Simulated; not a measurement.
TlI:
Space group Pm-3m (No. 221); a = b = c = 4.2454 Å, α = β = γ = 90.00°

| atom | site | symmetry | x | y | z |
|---|---|---|---|---|---|
| Tl | 1a | m-3m | 0.0000 | 0.0000 | 0.0000 |
| I | 1b | m-3m | 0.5000 | 0.5000 | 0.5000 |

This is the r²SCAN+D4-relaxed structure.

Q: All from plane-wave PAW r²SCAN+D4, unless another level is named. Give the hole effective mass.

A: 0.27, 1.5, 1.5 mₑ (principal values).

Q: And the formation energy from the elements (no fitted shifts)?

A: -0.75 eV/atom.

Q: Predict the gap with spin–orbit coupling.

A: 1.20 eV.

Q: Next, the weight of the conduction-edge state by species (Voronoi cells)?

A: Tl 75 %, I 25 %.

Q: And the weight of the valence-edge state by species (Voronoi cells)?

A: I 83 %, Tl 17 %.

The first step of the workflow began from a Materials Project structure, measured or hypothetical; the Crystallography Open Database files this formula in space group No. 221, but the cells were not matched. Whether it is the stable phase at ambient conditions was not checked. The cell was relaxed with r²SCAN+D4 under the symmetry of its start; its stability against distortions is not shown here. The references are the lowest solids computed at this level, not always the standard phases. Scalar-relativistic: spin–orbit coupling is off unless named, which matters more the heavier the elements.

Potentials: the later of the program's two PAW sets.
